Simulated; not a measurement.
CdTe:
```xyz
8
Lattice="12.1304 0.0000 0.0000 0.0000 4.2750 0.0000 0.0000 0.0000 4.2757" Properties=species:S:1:pos:R:3 pbc="T T T"
Cd     1.5164     1.0687     1.0684
Cd     4.5488     3.2062     3.2063
Cd    10.6140     3.2062     3.2073
Cd     7.5816     1.0687     1.0694
Te    10.6142     1.0687     1.0692
Te     7.5814     3.2062     3.2071
Te     1.5162     3.2062     3.2064
Te     4.5490     1.0687     1.0686
```

Relaxed with r²SCAN+D4. Special points in fractions of this cell's reciprocal vectors: Γ (0.000, 0.000, 0.000); X (0.500, 0.000, 0.000); S (0.500, 0.500, 0.000); Y (0.000, 0.500, 0.000); Z (0.000, 0.000, 0.500); U (0.500, 0.000, 0.500); R (0.500, 0.500, 0.500); T (0.000, 0.500, 0.500).

Task: List the band energies nearest the Fermi level at these points for DFT-r²SCAN+D4 with PAW potentials.

Result: In eV from the Fermi level; about four levels below and three above (degenerate sets whole), none deeper than 8.9 eV; points with the same levels are listed once.

```json
[
 {"k": "Γ", "below": "-0.92 -0.50 -0.50 -0.47", "above": "1.09 1.91 1.91"},
 {"k": "X", "below": "-0.77 -0.77 -0.77 -0.77 -0.18 -0.18", "above": "2.68 2.68 4.83 4.83"},
 {"k": "S", "below": "-0.10 -0.10 -0.10 -0.10", "above": "3.46 3.46 3.46 3.46"},
 {"k": "Y", "below": "-0.03 -0.03 -0.02 -0.02", "above": "3.13 3.13 3.26 3.26"},
 {"k": "Z", "below": "-0.03 -0.03 -0.01 -0.01", "above": "3.13 3.13 3.26 3.26"},
 {"k": "U", "below": "-0.10 -0.10 -0.10 -0.10", "above": "3.47 3.47 3.47 3.47"},
 {"k": "R", "below": "-2.59 -2.59 -2.59 -2.59", "above": "0.75 0.75 0.75 0.75"},
 {"k": "T", "below": "-2.17 -2.17 -0.94 -0.94", "above": "2.69 2.69 4.61 4.61"}
]
```

Space group I4/mmm (nearly rock salt). The start of the workflow was typed in or built on a structure type; the Crystallography Open Database files this formula in space group No. 225, but the cells were not matched. It is not the phase usual at ambient conditions (space group No. 216). The cell lies within 0.08 Å of space group Fm-3m (rock salt), so the lower symmetry may be a remainder of the relaxation. Symmetry was held in the r²SCAN+D4 relaxation; its stability against distortions is not shown here. Point labels and valley counts follow the cell and symmetry of the run, lower than the named group. Scalar-relativistic: spin–orbit coupling is off unless named, which matters more the heavier the elements.

Potentials: the later of the program's two PAW sets.
